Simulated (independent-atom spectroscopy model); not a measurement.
Calculated for a thin film: kinematic factor at the mean atomic weight, Rutherford cross section in the laboratory frame with L'Ecuyer screening, area = atoms × cross section. Energy loss, isotope splitting and nuclear resonances are left out, resolution is ideal, and atoms about as light as the ion give no peak. Conditions: 2 MeV ⁴He ions, scattering angle 120°.

Problem. Every element of the compound shows at least one peak. Which elements are present, and in what ratio?

```
energy (keV)  relative intensity
        1372                95.9
        1579               100.0
        1629                37.1
```

In this model the signal per atom, relative to the largest, is 0.323 for the peak at 1372, 0.674 for the peak at 1579, 1.00 for the peak at 1629.

Solution. V₄NiS₈. Assignments: 1372 S, 1579 V, 1629 Ni. Intensity over signal per atom gives S 95.9/0.323 ≈ 300, V 100.0/0.674 ≈ 150, Ni 37.1/1.00 ≈ 37, in the ratio 8 : 4 : 1.
